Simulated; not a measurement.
Level of theory: DFT, LDA, scalar-relativistic, no spin polarisation; plane waves to 600 eV with PAW datasets, Γ-centred 8×8×8 mesh, 0.05 eV Gaussian smearing. The datasets are the program's generated set soft_2.

A crystal of composition XCu3, relaxed at this level of theory, gives this pattern between 10° and 80°.

Cu Kα1 powder pattern (kinematic, no thermal factors).
| 2θ (°) | relative intensity |
| --- | --- |
| 20.93 | 36 |
| 29.76 | 31 |
| 36.67 | 100 |
| 42.59 | 49 |
| 47.92 | 18 |
| 52.83 | 14 |
| 61.81 | 32 |
| 66.02 | 10 |
| 70.10 | 7 |
| 74.07 | 37 |
| 77.97 | 11 |

Which lattice and cell does the pattern come from?

Cubic, space group Pm-3m (No. 221), a = 4.242 Å, b = 4.242 Å, c = 4.242 Å, α = 90.00°, β = 90.00°, γ = 90.00°. The line positions fix the lattice at most, not the space group, and lines under 1 % of the strongest aren't listed; this is the group of the computed cell.

The calculation on XCu3, where X is one element, gave:

- Band gap: zero (metallic)
- Density of states at the Fermi level: 0.58 states/(eV·atom)
- f electrons (orthogonalised atomic orbitals): X 0.59
- Formation energy from the elements (0 K, uncorrected): 0.44 eV/atom (unstable against the elements)
- Bulk modulus (Birch–Murnaghan): 70 GPa
- Pressure derivative B0′: 4.2

Sites: X on 1a, Cu on 3c.

Which element is X?
A. Ac
B. Ra
C. Pa
D. Fr

A. X is Ac, so the compound is AcCu3.

The start was a prototype's sites filled with these elements, not a measured cell.

Scalar-relativistic only: spin–orbit splittings of the heavy atoms' levels are missing.

Timing: 5 of the runs behind this (LDA single point; inputs of 4 atoms) needed 8.7 to 35 s of wall time each (median 10 s), on 4 threads (processor not recorded). The program was a development build.
